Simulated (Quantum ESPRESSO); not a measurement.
**Electric field gradients in CaI2 (changed cell)**

```xyz
3
Lattice="4.5290 0.0000 0.0000 -2.2645 3.9222 0.0000 0.0000 0.0000 7.2098" Properties=species:S:1:pos:R:3 pbc="T T T"
Ca     0.0000     0.0000     0.0000
I      0.0000     2.6148     1.7214
I      2.2645     1.3074     5.4885
```
The cell was made here from a computed Materials Project entry: I2 and its equivalents moved by 0.04 Å along (0.00, 0.00, -1.00), space group kept. The parent is CaI2 in P-3m1; whether this form has been observed was not checked. Stability against distortions was not tested. The layers lie 3.8 Å apart; this gap hangs on dispersion, and neither it nor the stacking was checked against the measured crystal.

Convention: |Vzz| is the largest principal value, η_Q = (Vxx − Vyy)/Vzz, |C_Q| = |eQVzz/h|. Cores are frozen. Ca, I had no test against all-electron runs. Spin–orbit coupling is left out, a limit on I.

Quadrupole moments taken as inputs (sizes, barn, from the tables of PySCF and pymatgen): ⁴³Ca 0.0408, ¹²⁷I 0.696.

**Question.** What do the calculations give at each independent site (field gradients by PBE PAW (JTH datasets; density from pw.x of a modified build of Quantum ESPRESSO, gradients reconstructed from it by a script), 20 Ha, k-mesh 6×6×3 through Γ)?

**Answer.** 
```csv
site,site symmetry,Vzz (a.u.),η_Q,∣C_Q∣ (MHz)
Ca (atom 1),-3m,0.050,0.00,0.47 (⁴³Ca)
"I (atoms 2, 3)",3m,-0.364,0.00,59.5 (¹²⁷I)
```
